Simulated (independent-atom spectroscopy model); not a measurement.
Calculated: specular X-ray reflectivity by Parratt recursion with Névot-Croce roughness and Henke factors; no beam divergence or background; θ is the grazing angle of incidence, not 2θ. Photon energy 6930.3 eV (λ = 1.7890 Å).

Q: A film of BN lies on MgO (density 3.58 g/cm³, roughness 0.39 nm). What thickness, density and surface roughness give this curve?

```
θ (°)  log₁₀ R
  0.1     0.00
 0.15     0.00
  0.2     0.00
 0.25    -0.01
  0.3    -0.04
 0.35    -1.28
  0.4    -2.38
 0.45    -2.68
  0.5    -2.45
 0.55    -2.35
  0.6    -2.35
 0.65    -2.41
  0.7    -2.51
 0.75    -2.65
  0.8    -2.83
 0.85    -3.06
  0.9    -3.36
 0.95    -3.77
    1    -4.42
 1.05    -6.83
  1.1    -4.73
 1.15    -4.21
  1.2    -3.98
 1.25    -3.86
  1.3    -3.82
 1.35    -3.84
  1.4    -3.90
 1.45    -4.00
  1.5    -4.16
 1.55    -4.38
  1.6    -4.68
 1.65    -5.14
  1.7    -6.02
 1.75    -6.26
  1.8    -5.40
 1.85    -5.04
  1.9    -4.86
 1.95    -4.76
    2    -4.73
 2.05    -4.75
```

A: The curve was made with thickness 7.49 nm, density 1.85 g/cm³ and roughness 0.3 nm. In a fit the fringe spacing fixes the thickness, the fringe contrast the density (the film is lighter than the substrate, whose critical angle can dominate), and the decay at high angle the roughness. Three successive clear minima on this grid, from 0.45° to 1.75°, give λ/(2Δsin θ) ≈ 7.9 nm without a refraction correction.
